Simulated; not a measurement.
The relaxed structure here is a generated cell of Be: the first start was made by placing the elements on the sites of a structure type, and the end was not matched to a known phase here, so it may be hypothetical. Known forms of Be include space group No. 194.

A relaxed structure of Be. Calculation: PBEsol (plane waves to 420 eV, PAW, scalar-relativistic).

```cif
data_Be
_chemical_formula_sum 'Be1'
_space_group_name_H-M_alt 'P 1'
_space_group_IT_number 1
_cell_length_a 2.16632
_cell_length_b 2.16632
_cell_length_c 2.16632
_cell_angle_alpha 90.000
_cell_angle_beta 90.000
_cell_angle_gamma 90.000
loop_
_space_group_symop_operation_xyz
  'x, y, z'
loop_
_atom_site_label
_atom_site_type_symbol
_atom_site_fract_x
_atom_site_fract_y
_atom_site_fract_z
_atom_site_occupancy
Be1 Be 0.00000 0.00000 0.00000 1
```

Question: Find the space group and the Wyckoff positions (tolerance 0.01 Å).

Answer: Space group Pm-3m (No. 221); a = b = c = 2.166 Å, α = β = γ = 90.00°

| atom | site | symmetry | x | y | z |
|---|---|---|---|---|---|
| Be | 1a | m-3m | 0.0000 | 0.0000 | 0.0000 |

This is the simple cubic type.

Question: Give the shortest distances between elements (the closest pairs, up to four, under 3.6 Å).

Answer: Be–Be 2.17 Å.

```yaml
volume_per_atom: 10.17 Å³
band_gap: zero (metallic)
Density of states at the Fermi level: about 0.37 states/eV/atom (0.05 eV Fermi–Dirac broadening, 21×21×21 k-mesh)
```

No spin polarisation in the result.

The run could not lose the symmetry of its start: the end is stationary, and may be a saddle point rather than a minimum.
